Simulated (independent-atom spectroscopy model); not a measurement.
## K₂NaBiCl₆: electron backscattering and penetration

Material: K₂NaBiCl₆, density 2.684 g/cm³ (from a DFT-relaxed cell). Monte Carlo simulation with 6000 electron tracks, free-atom Dirac elastic cross sections and the Joy-Luo stopping power; no straggling, secondaries or channelling.

Beam tilt 0° from the normal.

| beam (keV) | backscatter coefficient | mean exit energy / beam energy | depth holding 99 % of tracks (nm) | median deposition depth (nm) | radius holding 90 % of exits (nm) |
| --- | --- | --- | --- | --- | --- |
| 15 | 0.31 | 0.71 | 2200 | 680 | 1200 |
| 25 | 0.34 | 0.70 | 5100 | 1500 | 2700 |
| 50 | 0.34 | 0.71 | 16000 | 4800 | 8700 |

Run: 3.2 s of CPU time on 1 thread of Intel(R) Xeon(R) Processor @ 2.60GHz (shared host), peak memory 0.87 GiB.
